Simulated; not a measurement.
Starting cell, Na₂Se (anti-fluorite):

```
CELL_PARAMETERS angstrom
      0.00000     3.39131     3.39131
      3.39131     0.00000     3.39131
      3.39131     3.39131     0.00000
ATOMIC_POSITIONS crystal
  Na 0.25000 0.25000 0.25000
  Na 0.75000 0.75000 0.75000
  Se 0.00000 0.00000 0.00000
```

In each cell atom 2 (Na, nearest neighbour Se at 2.937 Å; its periodic images, 4.8 Å or more away, move with it) moves by s·(0.000, 0.000, 1.000) (along Cartesian z), the rest being held.

Method: r2SCAN (plane waves to 500 eV, PAW, scalar-relativistic). k mesh 7×7×7 (Γ-centred), Fermi-Dirac smearing 0.05 eV. E stands for the smeared free energy. Na2Se was relaxed with its symmetry unable to fall. The zero of ΔE is the undisplaced structure.

Problem. Predict the ΔE (meV/cell) at s (Å) = -0.590, -0.472, -0.354, -0.236, 0.118, 0.236, 0.354, 0.472.

Solution. 
```
s (Å)   ΔE (meV/cell)
------  -------------
-0.590            364
-0.472            232
-0.354            130
-0.236             58
0.118              14
0.236              58
0.354             130
0.472             232
```

(A displaced cell: forces are minus the slopes of the energy, force constants its curvatures, and phonons follow from these.)
